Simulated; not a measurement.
CoSi$_{2}$ (fluorite or antifluorite type), relaxed with PBEsol (plane waves, PAW): a = b = c = 5.312 Å, α = β = γ = 90.00°.

- ΔH_f (eV/atom): -0.58
- B₀ by P(V) fit (GPa): 194
- K_Hill (GPa): 194
- G_Hill (GPa): 74.1
- Θ_D (K): 548

Problem. The same phase is relaxed and computed with r²SCAN in the same code. What are the cell and these values now?

Solution. a = 5.3150 Å, b = 5.3150 Å, c = 5.3150 Å, α = 90.00°, β = 90.00°, γ = 90.00°.

- ΔH_f (eV/atom): -0.40
- B₀ by P(V) fit (GPa): 196
- K_Hill (GPa): 197
- G_Hill (GPa): 78.8
- Θ_D (K): 565

Began spin-polarised and lost the moments: CoSi2, fluorite or antifluorite type with PBEsol; CoSi2, fluorite or antifluorite type with r²SCAN. All cells were relaxed under the symmetry of their starts (and spin orders); stability against distortions was not tested throughout.

Potentials: the later of the program's two PAW sets.

The program is a plane-wave DFT code.

Formation energies count from the lowest solids of the elements computed at the same level, not from gases.
